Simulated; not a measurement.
CmSb in the rocksalt structure

Method: PBE with spin–orbit coupling; two-component spinors; PAW, 420 eV, Γ-centred 10×10×10 mesh, 0.05 eV Gaussian smearing; PAW files: the program's generated set soft_2.

```
Cm Sb
1.0
     0.00000    3.13986    3.13986
     3.13986    0.00000    3.13986
     3.13986    3.13986    0.00000
Cm Sb
1 1
Direct
  0.50000 0.50000 0.50000
  0.00000 0.00000 0.00000
```

The cell was built from a prototype; rock salt is the usual structure of such lanthanide and actinide compounds.

Magnetic state: ferromagnetic, site spin moments Cm 5.85 μB, along [001] (Cartesian), which lowers the symmetry.

The cell is relaxed to zero pressure at this level.

The cell has space group Fm-3m (read at 0.01 Å). In it the stress is -0.03, -0.03, 0.03, 0.00, 0.00, 0.00 GPa and the largest force component 0.000 eV/Å. Each change below starts from this cell, without further relaxation. Stress is in GPa, positive in compression, in the order xx, yy, zz, yz, xz, xy; energies are counted from the cell above and are free energies with the smearing's entropy, which match forces and stress in a metal.

Q: What happens when atom 2 (Sb) is moved by 0.12 Å along z?

A: The energy changes by 32.8 meV per cell, and the force on it along the shift is -0.559 eV/Å (−F/u = 4.66 eV/Å²). Stress: -0.11, -0.11, 1.00, 0.00, 0.00, 0.00.
```
atom  Fx (eV/Å)     Fy      Fz
 Cm1      0.000  0.000   0.559
 Sb2      0.000  0.000  -0.559
```
In a harmonic crystal the energy would rise by −½F·u = ½ × 4.66 × 0.12² eV = 33.5 meV, which matches.

Q: What stress follows from an engineering strain of -2 % in zz, atoms carried along?

A: 0.20, 0.20, 3.13, 0.00, 0.00, 0.00 GPa; the energy changes by 11.7 meV per cell.
The change of the stress over the strain gives a clamped-atom stiffness of about 155 GPa for this component, a secant value that lies under the elastic constant in tension and over it in compression, by several per cent for each per cent of strain.
In a harmonic crystal the energy would rise by V(½Cε² − σ₀ε), with σ₀ the stress of the unstrained cell, = 12.2 meV, close to the run's value; the rest has the sign of the anharmonic part, which a secant stiffness overstates.

Without a U the 5f levels of Cm lie too near the Fermi level, so their share of the states there, and what hangs on it, is overstated. Site moments are of spin, integrated over Gaussian weights of 0.5 Å, which gives about a tenth less on f atoms than spheres do. No antiparallel order was tried.

The open shells may stand above their lowest state.

Time and hardware: 3 timed runs behind this (inputs of 2 atoms) took 40 s to 2.1 min of wall time each, on 4 threads of Arm Neoverse V1. Launch command: `dft run input.yaml --threads 4 --pin off --max-ram 6144MiB --backend cpu --events-out ev --progress --plain --runs-dir out`. The hosts were shared with other jobs. The program was a development build.
